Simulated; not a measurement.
GaAgSe2:
```yaml
crystal:
  lattice:
    - [-2.91834, 2.91834, 5.51006]
    - [2.91834, -2.91834, 5.51006]
    - [2.91834, 2.91834, -5.51006]
  atoms:
    - { symbol: Ag, position: [0.00000, 0.00000, 0.00000] }
    - { symbol: Ag, position: [0.75000, 0.25000, 0.50000] }
    - { symbol: Ga, position: [0.50000, 0.50000, 0.00000] }
    - { symbol: Ga, position: [0.25000, 0.75000, 0.50000] }
    - { symbol: Se, position: [0.37500, 0.39846, 0.52346] }
    - { symbol: Se, position: [0.60154, 0.12500, 0.97654] }
    - { symbol: Se, position: [0.87500, 0.85154, 0.47654] }
    - { symbol: Se, position: [0.14846, 0.62500, 0.02346] }
```

Relaxed with LDA. Special points in fractions of this cell's reciprocal vectors: Γ (0.000, 0.000, 0.000); X (0.000, 0.000, 0.500); P (0.250, 0.250, 0.250); N (0.000, 0.500, 0.000); M (0.500, 0.500, -0.500); S (0.320, 0.680, -0.320); S0 (-0.320, 0.320, 0.320); R (-0.140, 0.140, 0.500); G (0.500, 0.500, -0.140).

Question: List the band energies nearest the valence-band maximum at these points for the unnamed program at the LDA level (PAW).

Answer: In eV from the valence-band maximum; about four levels below and three above (degenerate sets whole), none deeper than 8.9 eV; points with the same levels are listed once.

```
k                         below                above
-  ----------------------------  -------------------
Γ  -2.14 -2.14 -0.23 -0.23 0.00       0.19 2.18 2.80
X       -0.96 -0.96 -0.57 -0.57  1.45 1.45 3.42 3.42
P       -1.01 -1.01 -0.80 -0.80  1.90 1.90 3.04 3.04
N       -1.82 -1.59 -1.10 -0.54       2.25 2.72 3.42
M       -1.55 -1.55 -1.03 -1.03  2.34 2.34 2.43 2.43
S       -1.78 -1.69 -0.82 -0.47       2.25 2.57 2.71
R       -1.02 -1.02 -0.76 -0.76  1.72 1.72 3.78 3.78
```

Space group I-42d (chalcopyrite). The LDA relaxation kept the symmetry of its start. No spin polarisation was allowed. Spin–orbit coupling is left out wherever it is not named.

Potentials: the later of the program's two PAW sets.
